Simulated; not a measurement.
ZrSiO4:
```
ZrSiO4
1.0
   -3.31180     3.31180     2.99435
    3.31180    -3.31180     2.99435
    3.31180     3.31180    -2.99435
Zr Si O
2 2 8
Cartesian
  0.00000   3.31180   1.49717
  0.00000   0.00000   0.00000
  3.31180   0.00000   1.49717
  0.00000   0.00000   2.99435
  3.31180   2.09285  -1.07257
  4.53076   0.00000   0.42461
  0.00000   1.21895   1.92178
  2.09285   0.00000   0.42461
  3.31180   1.21895   2.56974
  1.21895   0.00000   4.06692
  3.31180  -1.21895   2.56974
  2.09285   3.31180   1.07257
```

Relaxed with r²SCAN. Special points in fractions of this cell's reciprocal vectors: Γ (0.000, 0.000, 0.000); X (0.000, 0.000, 0.500); M (-0.500, 0.500, 0.500); Z (0.454, 0.454, -0.454); Z0 (-0.454, 0.546, 0.454); P (0.250, 0.250, 0.250); N (0.000, 0.500, 0.000).

### Question
List the band energies nearest the valence-band maximum at these points for the unnamed program at the r²SCAN with spin–orbit coupling level (PAW).

### Answer
In eV from the valence-band maximum; about four levels below and three above (degenerate sets whole), none deeper than 8.9 eV; points with the same levels are listed once.

| k | below | above |
|---|---|---|
| Γ | -0.53 -0.53 0.00 0.00 | 5.46 5.46 5.81 5.81 |
| X | -0.62 -0.62 -0.62 -0.62 | 5.29 5.29 5.29 5.29 |
| M | -0.78 -0.78 -0.78 -0.78 | 5.96 5.96 5.96 5.96 |
| Z | -0.74 -0.74 -0.74 -0.74 | 5.87 5.87 6.03 6.03 |
| P | -0.50 -0.50 -0.49 -0.49 | 5.26 5.26 5.27 5.27 |
| N | -0.26 -0.26 -0.17 -0.17 | 5.42 5.42 5.63 5.63 |

Space group I4_1/amd. Symmetry was held in the r²SCAN relaxation; of distortions, only those at the zone centre were tested. The run is not spin-polarised.

Potentials: the later of the program's two PAW sets.
